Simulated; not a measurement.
**Pa₃Ag in the antiAuCu3 structure**

Method: PBEsol, scalar-relativistic; collinear spin; PAW, 420 eV, 8×8×8 k-mesh, Gaussian smearing of 0.05 eV. The datasets are the program's generated set soft_2.

```yaml
crystal:
  lattice:
    - [4.49234, 0.00000, 0.00000]
    - [0.00000, 4.49234, 0.00000]
    - [0.00000, 0.00000, 4.49234]
  atoms:
    - { symbol: Pa, position: [0.00000, 0.50000, 0.50000] }
    - { symbol: Pa, position: [0.50000, 0.50000, 0.00000] }
    - { symbol: Pa, position: [0.50000, 0.00000, 0.50000] }
    - { symbol: Ag, position: [0.00000, 0.00000, 0.00000] }
```

The start was a prototype's sites filled with these elements, not a measured cell.

Magnetic state: non-magnetic, site spin moments none.

Cell and atoms are those of this level's equilibrium.

Path: Γ–X–M–Γ–R–X | R–M, with Γ = (0.000, 0.000, 0.000), X = (0.000, 0.500, 0.000), M = (0.500, 0.500, 0.000), R = (0.500, 0.500, 0.500) in reciprocal vectors of the calculation's cell.

Is it a metal or an insulator, and if it has a gap, where are the band edges on this path?

A metal: bands cross the Fermi level.

Levels between -4 and 4 eV from the Fermi level at the path's named points (both spins alike):
| point | below E_F (eV) | above E_F (eV) |
| --- | --- | --- |
| Γ | -1.35 -1.35 -1.35 -0.67 -0.67 -0.33 | 0.37 0.37 0.37 0.84 0.84 0.84 0.94 0.94 0.94 1.72 1.72 1.72 1.92 1.92 1.92 2.17 2.17 2.38 2.38 2.38 |
| X | -3.34 -2.86 -2.01 -1.86 -0.66 -0.66 -0.01 | 0.14 0.43 0.43 0.53 0.64 0.64 0.65 0.88 1.12 1.19 1.19 1.51 1.51 1.81 1.91 1.91 2.08 2.08 2.11 2.16 3.22 3.79 |
| M | -2.80 -2.05 -1.27 -1.27 -0.73 -0.73 -0.70 | 0.10 0.10 0.15 0.55 0.56 0.78 0.90 0.90 0.95 1.25 1.25 1.54 1.84 1.97 1.97 2.16 2.23 2.31 2.31 2.44 2.51 3.08 |
| R | -1.63 -1.63 -1.63 -0.50 -0.24 -0.24 -0.24 | 0.46 0.46 0.46 0.69 0.69 1.36 1.36 1.36 1.63 1.63 1.63 1.79 1.79 1.79 2.34 2.34 2.50 2.50 2.50 2.86 |

For elements this heavy, spin–orbit coupling would shift levels and gaps; it isn't included here. The starting moments died out; a magnetic state reached from other starts isn't excluded.

Run time: a run of the calculation behind this (4 atoms in its input, 2 SCF iterations) took 31 s of wall time on 4 threads (processor not recorded). The program was a development build.
